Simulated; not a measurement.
**Polymorphs of ZnCu₂O₃**

All numbers below come from DFT PBE, scalar-relativistic, plane waves, PAW. Settings: cutoff 420 eV, Γ-centred meshes spaced at most about 0.3 Å⁻¹, and about 0.25 Å⁻¹ or finer for metals (2π included), Gaussian smearing. No spin polarisation.

Energies over the elements count from the elements' standard structures at the same level (O₂ as a molecule), with no fitted energy shifts.

All energies are static (0 K, no zero-point motion). The comparison covers the computed candidates alone. In such compounds of Cu a zero gap at this level may well be an artefact, since no Hubbard U is applied.

Invented guesses were relaxed alike, and ends that match in structure were merged. ΔE counts from the first row. Coordination counts O atoms around Cu and Zn (those within 1.25 times the shortest such distance or 1.15 times the sum of covalent radii, 1.27 where that leaves under three; the shortest distance is added where it exceeds 1.18 times the sum of covalent radii). The ends were matched against large subsets of the Crystallography Open Database and the Materials Project, so a missing match doesn't prove that a structure is unreported.

| # | reached from | type and space group | atoms | Å³/atom | coordination | ΔE (meV/atom) | gap on mesh (eV) | in databases |
| --- | --- | --- | --- | --- | --- | --- | --- | --- |
| 1 | random cell | I4/mmm (No. 139) | 6 | 11.9 | Zn 2, Cu 4 | 0 | 0.00 | no match |
| 2 | random cell | P6/mmm (No. 191) | 6 | 15.7 | Zn 12 from 3.4 Å, Cu 3 | 318 | 0.00 | no match |
| 3 | random cell | P4/mmm (No. 123) | 6 | 11.6 | Zn 4, Cu 2 | 372 | 0.00 | no match |

The lowest: Space group I4/mmm (No. 139), tetragonal, a = 3.807 Å, c = 9.883 Å. Its energy over the elements is −0.25 eV/atom. A negative formation energy is needed for stability but isn't enough: competing phases decide. An observed structure of this formula, if there is one, may be missing.

```xyz
6
Lattice="-1.9037 1.9037 4.9415 1.9037 -1.9037 4.9415 1.9037 1.9037 -4.9415" Properties=species:S:1:pos:R:3 pbc="T T T"
Zn    0.0000    0.0000    0.0000
Cu    0.0000    1.9037    2.4708
Cu    1.9037    0.0000    2.4708
O     0.0000    0.0000    7.9450
O     0.0000    0.0000    1.9380
O     0.0000    0.0000    4.9415
```

The second: Space group P6/mmm (No. 191), hexagonal, a = 6.120 Å, c = 2.912 Å. Around Zn lie 2 Zn at 2.91 Å; around Cu lie 3 O at 1.77 Å; O is surrounded by 2 Cu at 1.77 Å. Counting O atoms around Cu and Zn, the first has Zn 2, Cu 4 and the second has Zn 12 from 3.4 Å, Cu 3. Cells relaxed within their symmetry can be saddle points.

Space group P6/mmm (No. 191). a = 6.120 Å, b = 6.120 Å, c = 2.912 Å, α = 90.00°, β = 90.00°, γ = 120.00°
```json
{"atom": "Zn", "site": "1b", "symmetry": "6/mmm", "x": "0.0000", "y": "0.0000", "z": "0.5000"}
{"atom": "Cu", "site": "2c", "symmetry": "-6m2", "x": "0.3333", "y": "0.6667", "z": "0.0000"}
{"atom": "O", "site": "3f", "symmetry": "mmm", "x": "0.5000", "y": "0.0000", "z": "0.0000"}
```

Some structure types and database cells were kept out of the candidates from the start, so a known form may be missing.
